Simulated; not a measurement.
SrTiHO$_{2}$ in space group P4/mmm (No. 123; Sr on 1a, Ti on 1d, O on 2e, H on 1c) at seven volumes, PBE in a plane-wave PAW code, shape and atoms relaxed at each. One row is withheld.

| V (Å³/atom) | P (GPa) |
|---|---|
| 10.889 | 13.31 |
| 11.248 | 8.00 |
| 11.607 | 3.63 |
| 11.966 | -0.02 |
| 12.325 | -3.22 |
| 12.684 | ? |
| 13.043 | -8.30 |

**Question.** Fit the shown pressures and predict the withheld one.

**Answer.** Third-order Birch–Murnaghan: P = (3/2)B₀(x^(7/2) − x^(5/2))[1 + (3/4)(B′ − 4)(x − 1)] with x = (V₀/V)^(2/3). Least squares on the six rows gives V₀ = 11.958 Å³/atom, B₀ = 115.2 GPa, B′ = 4.39. At V = 12.684, x = 0.9615 and P = -5.97 GPa. The run itself gave -5.99 GPa.

The start of the workflow was typed in or built on a structure type; neither database checked (COD, Materials Project) lists it. Whether it is the stable phase at ambient conditions was not checked. The PBE relaxation kept the symmetry of its start; its stability against distortions is not shown here. Spin order of the final state: ferromagnetic, chosen from 4 collinear starts compared on coarse meshes (ties went to the first, and starts can fall back to one state), not a proven ground state. No Hubbard U is applied.

Potentials: the earlier of the program's two PAW sets.
